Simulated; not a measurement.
TiS2 (CdI2 type, P-3m1) at seven volumes, the unnamed program at the r²SCAN+D4 level (PAW), shape and atoms relaxed at each. One row is withheld.

```
V (Å³/atom)  P (GPa)
-----------  -------
17.742          4.39
18.327          2.48
18.912          1.04
19.497          0.00
20.082         -0.72
20.667         -1.15
21.252             ?
```

Question: Fit the shown pressures and predict the withheld one.

Answer: P = (3/2)B₀(x^(7/2) − x^(5/2))[1 + (3/4)(B′ − 4)(x − 1)] with x = (V₀/V)^(2/3). Least squares on the six rows gives V₀ = 19.503 Å³/atom, B₀ = 28.4 GPa, B′ = 11.24. At V = 21.252, x = 0.9444 and P = -1.43 GPa. The run itself gave -1.41 GPa.

Symmetry was held in the r²SCAN+D4 relaxation; phonons on a q-mesh show no instability. The run is not spin-polarised.

Potentials: the earlier of the program's two PAW sets.
